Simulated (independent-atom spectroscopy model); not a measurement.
Simulated ion backscattering from a thin film (Rutherford cross sections with L'Ecuyer screening, mean atomic weights, no energy loss or resonances); ideal resolution, and atoms about as light as the ion give no peak. Conditions: 2 MeV ⁴He ions, scattering angle 170°.

**Question.** Which composition gives this spectrum?

```csv
energy (keV),relative intensity
1497,47.9
1755,100.0
```

In this model the signal per atom, relative to the largest, is 0.240 for the peak at 1497, 1.00 for the peak at 1755.

A. MnSb
B. Mn₂Sb
C. Mn₅Sb₄
D. Mn₂Sb₃

**Answer.** B. Assignments: 1497 Mn, 1755 Sb. Intensity over signal per atom gives Mn 47.9/0.240 ≈ 200, Sb 100.0/1.00 ≈ 100, in the ratio 2 : 1.
